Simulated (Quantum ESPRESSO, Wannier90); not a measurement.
# Wannierisation of PbI₂ (R-3m)

Materials Project entry mp-22883; symmetrised, unrelaxed at this level. COD (Crystallography Open Database) has the formula in 4 space groups, this one among them (matched by group alone). Level: PBEsol, no spin polarisation, no spin-orbit coupling; pw.x of Quantum ESPRESSO at 56 Ry with PseudoDojo potentials, 8×8×8 k-points, Wannier90. Density: 8×8×8 mesh, cold smearing 0.01 Ry. Spin-orbit coupling is left out although heavy elements are present.

Input w.win:

```
num_bands = 21
num_wann = 12
exclude_bands = 1-5
num_iter = 0
conv_tol = 1.0e-6
conv_window = 4
dis_num_iter = 1000
dis_conv_tol = 1.0e-6
dis_froz_max = 6.62
write_hr = true
write_u_matrices = true
begin projections
Pb: s;p
I: s;p
end projections
begin unit_cell_cart
ang
   -2.3132999712    4.0067530832    0.0000000000
   -4.6265999423    0.0000000000    0.0000000000
   -2.3132999712    1.3355843611    7.3478570000
end unit_cell_cart
begin atoms_frac
Pb   0.0000000000  0.0000000000  0.0000000000
I    0.2486530000  0.2486530000  0.2540410000
I   -0.2486530000 -0.2486530000 -0.2540410000
end atoms_frac
mp_grid = 8 8 8
begin kpoints
0.0000000000 0.0000000000 0.0000000000
0.0000000000 0.0000000000 0.1250000000
0.0000000000 0.0000000000 0.2500000000
... (509 more lines: the 8x8x8 mesh through Gamma)
end kpoints
```

On the energy scale of pw.x, whose zero is arbitrary, the valence-band maximum lies at 2.84 eV. Lines of w_hr.dat (R1 R2 R3 m n Re Im, eV) for R = 0 and one of the shortest lattice vectors, rounded to 0.01 eV, lines under 0.02 eV left out; orbitals in order: Pb1 s, Pb1 pz, Pb1 px, Pb1 py, I2 s, I2 pz, I2 px, I2 py, I3 s, I3 pz, I3 px, I3 py.

```
    0    0    0    1    1    -3.64     0.00
    0    0    0    5    1    -0.40     0.00
    0    0    0    6    1     0.52     0.00
    0    0    0    7    1    -0.65     0.00
    0    0    0    8    1     0.38     0.00
    0    0    0    9    1    -0.40     0.00
    0    0    0   10    1    -0.52     0.00
    0    0    0   11    1     0.65     0.00
    0    0    0   12    1    -0.38     0.00
    0    0    0    2    2     5.21     0.00
    0    0    0    5    2    -0.51     0.00
    0    0    0    6    2     0.23     0.00
    0    0    0    7    2    -0.82     0.00
    0    0    0    8    2     0.47     0.00
    0    0    0    9    2     0.51     0.00
    0    0    0   10    2     0.23     0.00
    0    0    0   11    2    -0.82     0.00
    0    0    0   12    2     0.47     0.00
    0    0    0    3    3     5.09     0.00
    0    0    0    5    3     0.63     0.00
    0    0    0    6    3    -0.78     0.00
    0    0    0    7    3     0.63     0.00
    0    0    0    8    3    -0.59     0.00
    0    0    0    9    3    -0.63     0.00
    0    0    0   10    3    -0.78     0.00
    0    0    0   11    3     0.63     0.00
    0    0    0   12    3    -0.59     0.00
    0    0    0    4    4     5.09     0.00
    0    0    0    5    4    -0.36     0.00
    0    0    0    6    4     0.45     0.00
    0    0    0    7    4    -0.59     0.00
    0    0    0    8    4    -0.05     0.00
    0    0    0    9    4     0.36     0.00
    0    0    0   10    4     0.45     0.00
    0    0    0   11    4    -0.59     0.00
    0    0    0   12    4    -0.05     0.00
    0    0    0    1    5    -0.40     0.00
    0    0    0    2    5    -0.51     0.00
    0    0    0    3    5     0.63     0.00
    0    0    0    4    5    -0.36     0.00
    0    0    0    5    5    -8.16     0.00
    0    0    0    6    5     0.13     0.00
    0    0    0    9    5    -0.03     0.00
    0    0    0   10    5    -0.03     0.00
    0    0    0   11    5     0.05     0.00
    0    0    0   12    5    -0.03     0.00
    0    0    0    1    6     0.52     0.00
    0    0    0    2    6     0.23     0.00
    0    0    0    3    6    -0.78     0.00
    0    0    0    4    6     0.45     0.00
    0    0    0    5    6     0.13     0.00
    0    0    0    6    6     2.04     0.00
    0    0    0    9    6     0.03     0.00
    0    0    0   10    6     0.06     0.00
    0    0    0   11    6    -0.05     0.00
    0    0    0   12    6     0.03     0.00
    0    0    0    1    7    -0.65     0.00
    0    0    0    2    7    -0.82     0.00
    0    0    0    3    7     0.63     0.00
    0    0    0    4    7    -0.59     0.00
    0    0    0    7    7     2.08     0.00
    0    0    0    9    7    -0.05     0.00
    0    0    0   10    7    -0.05     0.00
    0    0    0   11    7     0.09     0.00
    0    0    0   12    7    -0.04     0.00
    0    0    0    1    8     0.38     0.00
    0    0    0    2    8     0.47     0.00
    0    0    0    3    8    -0.59     0.00
    0    0    0    4    8    -0.05     0.00
    0    0    0    8    8     2.08     0.00
    0    0    0    9    8     0.03     0.00
    0    0    0   10    8     0.03     0.00
    0    0    0   11    8    -0.04     0.00
    0    0    0   12    8     0.04     0.00
    0    0    0    1    9    -0.40     0.00
    0    0    0    2    9     0.51     0.00
    0    0    0    3    9    -0.63     0.00
    0    0    0    4    9     0.36     0.00
    0    0    0    5    9    -0.03     0.00
    0    0    0    6    9     0.03     0.00
    0    0    0    7    9    -0.05     0.00
    0    0    0    8    9     0.03     0.00
    0    0    0    9    9    -8.16     0.00
    0    0    0   10    9    -0.13     0.00
    0    0    0    1   10    -0.52     0.00
    0    0    0    2   10     0.23     0.00
    0    0    0    3   10    -0.78     0.00
    0    0    0    4   10     0.45     0.00
    0    0    0    5   10    -0.03     0.00
    0    0    0    6   10     0.06     0.00
    0    0    0    7   10    -0.05     0.00
    0    0    0    8   10     0.03     0.00
    0    0    0    9   10    -0.13     0.00
    0    0    0   10   10     2.04     0.00
    0    0    0    1   11     0.65     0.00
    0    0    0    2   11    -0.82     0.00
    0    0    0    3   11     0.63     0.00
    0    0    0    4   11    -0.59     0.00
    0    0    0    5   11     0.05     0.00
    0    0    0    6   11    -0.05     0.00
    0    0    0    7   11     0.09     0.00
    0    0    0    8   11    -0.04     0.00
    0    0    0   11   11     2.08     0.00
    0    0    0    1   12    -0.38     0.00
    0    0    0    2   12     0.47     0.00
    0    0    0    3   12    -0.59     0.00
    0    0    0    4   12    -0.05     0.00
    0    0    0    5   12    -0.03     0.00
    0    0    0    6   12     0.03     0.00
    0    0    0    7   12    -0.04     0.00
    0    0    0    8   12     0.04     0.00
    0    0    0   12   12     2.08     0.00
   -1    0    0    4    1     0.02     0.00
   -1    0    0    9    1    -0.40     0.00
   -1    0    0   10    1    -0.52     0.00
   -1    0    0   12    1     0.75     0.00
   -1    0    0    2    2    -0.09     0.00
   -1    0    0    3    2     0.04     0.00
   -1    0    0    4    2     0.02     0.00
   -1    0    0    8    2     0.03     0.00
   -1    0    0    9    2     0.51     0.00
   -1    0    0   10    2     0.23     0.00
   -1    0    0   12    2    -0.95     0.00
   -1    0    0    2    3     0.04     0.00
   -1    0    0    4    3    -0.13     0.00
   -1    0    0    8    3    -0.03     0.00
   -1    0    0   11    3    -0.40     0.00
   -1    0    0    1    4    -0.02     0.00
   -1    0    0    2    4     0.02     0.00
   -1    0    0    3    4    -0.13     0.00
   -1    0    0    4    4     0.16     0.00
   -1    0    0    7    4    -0.02     0.00
   -1    0    0    9    4    -0.72     0.00
   -1    0    0   10    4    -0.90     0.00
   -1    0    0   12    4     0.97     0.00
   -1    0    0    1    5    -0.40     0.00
   -1    0    0    2    5    -0.51     0.00
   -1    0    0    4    5     0.72     0.00
   -1    0    0    1    6     0.52     0.00
   -1    0    0    2    6     0.23     0.00
   -1    0    0    4    6    -0.90     0.00
   -1    0    0    6    6    -0.04     0.00
   -1    0    0    8    6     0.06     0.00
   -1    0    0   10    6     0.02     0.00
   -1    0    0    3    7    -0.40     0.00
   -1    0    0    6    7     0.05     0.00
   -1    0    0    8    7    -0.10     0.00
   -1    0    0   12    7     0.04     0.00
   -1    0    0    1    8    -0.75     0.00
   -1    0    0    2    8    -0.95     0.00
   -1    0    0    4    8     0.97     0.00
   -1    0    0    6    8    -0.03     0.00
   -1    0    0    7    8    -0.03     0.00
   -1    0    0    8    8     0.09     0.00
   -1    0    0   11    8     0.04     0.00
   -1    0    0   12    8    -0.06     0.00
   -1    0    0   10   10    -0.04     0.00
   -1    0    0   11   10     0.05     0.00
   -1    0    0   12   10    -0.03     0.00
   -1    0    0    4   11    -0.02     0.00
   -1    0    0   12   11    -0.03     0.00
   -1    0    0    2   12     0.03     0.00
   -1    0    0    3   12    -0.03     0.00
   -1    0    0   10   12     0.06     0.00
   -1    0    0   11   12    -0.10     0.00
   -1    0    0   12   12     0.09     0.00
```
